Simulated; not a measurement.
Formation energies at 0 K from PBE in a plane-wave PAW code, against the elements in the same set-up, with no fitted corrections:

```
phase                         ΔH_f (eV/atom)
----------------------------  --------------
Al3Ni2, La2O3 or Ni2Al3 type          -0.611
AlNi, CsCl type                       -0.651
```

Problem. Is AlNi3, Cu3Au type stable against these phases and the elements? Estimate its formation energy too.

Solution. Its ΔH_f is -0.431 eV/atom. The lowest competing mixture is 0.50 AlNi + 0.50 Ni (fractions of atoms) at -0.326 eV/atom, so it lies 105 meV/atom below it and is stable within this set. The full set behind this holds at least three quarters of the ordered compounds of these elements in the selection from the Crystallography Open Database that was checked; others could change the result.

Spin orders computed, not proven ground states: AlNi3, Cu3Au type ferromagnetic. Standing as an ambient phase not checked: Al3Ni2, La2O3 or Ni2Al3 type. Began spin-polarised and lost the moments: AlNi, CsCl type. All cells were relaxed under the symmetry of their starts (and spin orders); stability against distortions was not tested throughout. Rows with no word on spin ran without spin polarisation.

Potentials: the later of the program's two PAW sets.

Formation energies count from the lowest solids of the elements computed at the same level, not from gases.
